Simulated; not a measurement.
Consider the following.

V$_{2}$O$_{3}$:
```cif
data_O6V4
_chemical_formula_sum 'V4 O6'
_space_group_name_H-M_alt 'P 1'
_space_group_IT_number 1
_cell_length_a 5.48785
_cell_length_b 5.48785
_cell_length_c 5.48785
_cell_angle_alpha 51.581
_cell_angle_beta 51.581
_cell_angle_gamma 51.581
loop_
_space_group_symop_operation_xyz
  'x, y, z'
loop_
_atom_site_label
_atom_site_type_symbol
_atom_site_fract_x
_atom_site_fract_y
_atom_site_fract_z
_atom_site_occupancy
V1 V 0.16030 0.16030 0.16030 1
V2 V 0.83970 0.83970 0.83970 1
V3 V 0.33970 0.33970 0.33970 1
V4 V 0.66030 0.66030 0.66030 1
O1 O 0.57566 0.25000 0.92434 1
O2 O 0.42434 0.75000 0.07566 1
O3 O 0.75000 0.07566 0.42434 1
O4 O 0.25000 0.92434 0.57566 1
O5 O 0.07566 0.42434 0.75000 1
O6 O 0.92434 0.57566 0.25000 1
```
The run is spin-polarised.

This is the PBEsol-relaxed structure.

Q: All from DFT-PBEsol with PAW potentials, unless another level is named. Predict the magnetic order.

A: ferromagnetic.

Space group R-3c (corundum). Symmetry was held in the PBEsol relaxation. The final state is ferromagnetic, chosen from 5 collinear starts compared on coarse meshes (ties went to the first, and starts can fall back to one state), not a proven ground state. No Hubbard U is applied.

Potentials: the earlier of the program's two PAW sets. The files were generated under PBE; for other functionals the program regenerates the frozen cores, and for LDA and PBEsol the local potential too.
